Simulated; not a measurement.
KNbO$_{3}$ (tetragonal-perovskite type, space group P4mm)

```xyz
5
Lattice="3.9694 0.0000 0.0000 0.0000 3.9694 0.0000 0.0000 0.0000 4.0684" Properties=species:S:1:pos:R:3 pbc="T T T"
Nb     1.9847     1.9847     1.8257
K      0.0000     0.0000     3.7992
O      1.9847     1.9847     3.6843
O      1.9847     0.0000     1.6636
O      0.0000     1.9847     1.6636
```

The slice is a (0 -1 1) plane (indices of the conventional cell) through the point (0.500, 0.500, 0.906) (fractional), spanned by u = [100] and v = [011] in vectors of this cell: u (3.97 Å) and v (5.68 Å, at 90° to u). It covers one period; positions are fractions (u, v).

Level of theory: PBEsol (plane waves to 420 eV, PAW, scalar-relativistic). k mesh 8×8×8. Near the nuclei the fields are pseudised (PAW); where an atom keeps semicore shells as valence, they peak there. KNbO3 is run without spin polarisation. KNbO3 was relaxed with its symmetry unable to fall. The PAW data are the program's earlier set. This is a high-temperature form of KNbO3.

### Question
Predict the map of the valence electron density on the slice.

### Answer
```
v \ u  0.00  0.14  0.29  0.43  0.57  0.71  0.86
-----  ----  ----  ----  ----  ----  ----  ----
0.90    0.4  -0.1  -0.9  -1.4  -1.4  -0.9  -0.1
0.80   -0.5  -0.7  -1.1  -1.1  -1.1  -1.1  -0.7
0.70   -0.5  -0.8  -1.1  -1.1  -1.1  -1.1  -0.8
0.60    0.4  -0.1  -0.9  -1.4  -1.4  -0.9  -0.1
0.50    0.9   0.3  -0.8  -1.5  -1.5  -0.8   0.3
0.40    0.3  -0.1  -1.0  -1.3  -1.3  -1.0  -0.1
0.30   -0.7  -0.9  -1.2  -1.0  -1.0  -1.2  -0.9
0.20   -0.7  -0.9  -1.2  -1.1  -1.1  -1.2  -0.9
0.10    0.3  -0.2  -1.0  -1.4  -1.4  -1.0  -0.2
0.00    0.9   0.3  -0.8  -1.6  -1.6  -0.8   0.3
```

Values: log₁₀ of the valence density in e/Å³. The scale is logarithmic, as a density can span decades between atoms and voids.
